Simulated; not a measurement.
TiO₂:
```
TiO2
1.0
    4.80400     0.00000     0.00000
    0.00000     4.86615     0.00000
   -0.86474     0.00000     4.96596
Ti O
4 8
Direct
  0.27700   0.44551   0.71454
  0.72300   0.55449   0.28546
  0.72300   0.94551   0.78546
  0.27700   0.05449   0.21454
  0.44630   0.74202   0.96336
  0.55370   0.25798   0.03664
  0.55370   0.24202   0.53664
  0.44630   0.75798   0.46336
  0.06351   0.32232   0.35224
  0.93649   0.67768   0.64776
  0.93649   0.82232   0.14776
  0.06351   0.17768   0.85224
```

Relaxed with r²SCAN.

**Question.** Give charges and volumes of the independent atoms from Bader basins, r²SCAN in a plane-wave PAW code.

**Answer.** 

| atom | Bader charge (e) | Bader volume (Å³) |
|---|---|---|
| Ti1 | +2.34 | 6.9 |
| O5 | -1.21 | 10.9 |
| O9 | -1.14 | 11.3 |

Space group P2_1/c. The first step of the workflow began from a Materials Project structure, measured or hypothetical; the Crystallography Open Database files this formula in space group No. 14, but the cells were not matched. It is not the phase usual at ambient conditions (space group No. 61, 136, 141). The cell was relaxed with r²SCAN under the symmetry of its start; whether a distortion lowers the energy is not shown. No spin polarisation was allowed.

Potentials: the later of the program's two PAW sets.
